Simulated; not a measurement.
ZrO₂ in space group P2_1/c (No. 14; Zr on 4e, O on 4e, O on 4e), DFT-PBEsol with PAW potentials, all energies at zero smearing, with the estimated change up to a 700 eV cutoff added, with one set of potentials and settings (totals compare only within such a set). Cell of 12 atoms (4 Zr, 8 O): -21023.248 eV.

```csv
element,reference phase,E (eV/atom)
Zr,"Cmmm, 3 atoms in the cell",-4128.6684
O,"C2/m, 4 atoms in the cell, spin-polarised",-558.3609
```

Formation energy per atom, worked out: (-21023.248 − 4×(-4128.6684) − 8×(-558.3609))/12 = -3.474 eV/atom (-335 kJ per mol of atoms), at 0 K, without zero-point energy or fitted corrections.

Symmetry was held in the PBEsol relaxation. No spin polarisation was allowed. The references are the lowest solids computed at this level, not always the standard phases (solids in place of the gases).

Potentials: the earlier of the program's two PAW sets. The files were generated under PBE; for other functionals the program regenerates the frozen cores, and for LDA and PBEsol the local potential too.
